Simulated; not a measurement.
NaSbF₆:
```xyz
8
Lattice="0.0000 4.1574 4.1574 4.1574 0.0000 4.1574 4.1574 4.1574 0.0000" Properties=species:S:1:pos:R:3 pbc="T T T"
Na     4.1574     4.1574     4.1574
Sb     0.0000     0.0000     0.0000
F      4.1574     4.1574     6.4238
F      4.1574     4.1574     1.8911
F      6.4238     4.1574     4.1574
F      1.8911     4.1574     4.1574
F      4.1574     6.4238     4.1574
F      4.1574     1.8911     4.1574
```

Relaxed with r²SCAN. Special points in fractions of this cell's reciprocal vectors: Γ (0.000, 0.000, 0.000); X (0.500, 0.000, 0.500); U (0.625, 0.250, 0.625); K (0.375, 0.375, 0.750); L (0.500, 0.500, 0.500); W (0.500, 0.250, 0.750).

Problem. List the band energies nearest the valence-band maximum at these points for r²SCAN with spin–orbit coupling (plane waves, PAW).

Solution. In eV from the valence-band maximum; about four levels below and three above (degenerate sets whole), none deeper than 8.9 eV; points with the same levels are listed once.

| k | below | above |
|---|---|---|
| Γ | 0.00 0.00 0.00 0.00 | 6.25 6.25 10.59 10.59 |
| X | -0.31 -0.31 -0.01 -0.01 | 7.24 7.24 10.99 10.99 |
| U | -0.24 -0.24 -0.08 -0.08 | 7.26 7.26 11.14 11.14 |
| L | -0.15 -0.15 -0.11 -0.11 | 7.11 7.11 10.42 10.42 |
| W | -0.15 -0.15 -0.14 -0.14 | 7.28 7.28 11.28 11.28 |

Space group Fm-3m. The workflow started from a Materials Project entry (that database holds measured and hypothetical structures alike); the Crystallography Open Database files this formula in space group No. 225, but the cells were not matched. Its standing as an ambient phase is unchecked. Symmetry was held in the r²SCAN relaxation; whether a distortion lowers the energy is not shown.

Potentials: the later of the program's two PAW sets.
